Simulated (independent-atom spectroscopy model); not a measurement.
# Microprobe k-ratios of NaNiO₂

Material: NaNiO₂, density 4.731 g/cm³ (from a cell in the Crystallography Open Database). Simulated microprobe data: single-scattering Monte Carlo (8000 tracks, Dirac elastic cross sections, Joy-Luo stopping), k-ratios against notional pure-element standards, absorption on the way out, no fluorescence or Coster-Kronig feeding. H to Be give no line. Absorption of lines under 1 keV comes from tables that are poor there, so their k-ratios are uncertain by tens of per cent; lines near an edge of the matrix are ill-defined too.

Beam 25 keV at normal incidence, take-off angle 40°.

```csv
line,mass share (%),k-ratio,k / mass fraction,escaping fraction,mean depth (nm)
Na Kα,20.2,0.0312,0.15,0.10,950
Ni Kα,51.6,0.483,0.94,0.98,740
O Kα,28.1,0.148,0.53,0.19,980
```

Run: 0.82 s of CPU time on 1 thread of Intel(R) Xeon(R) Processor @ 2.60GHz (shared host), peak memory 0.87 GiB. The time includes the standards where they had not yet been cached.
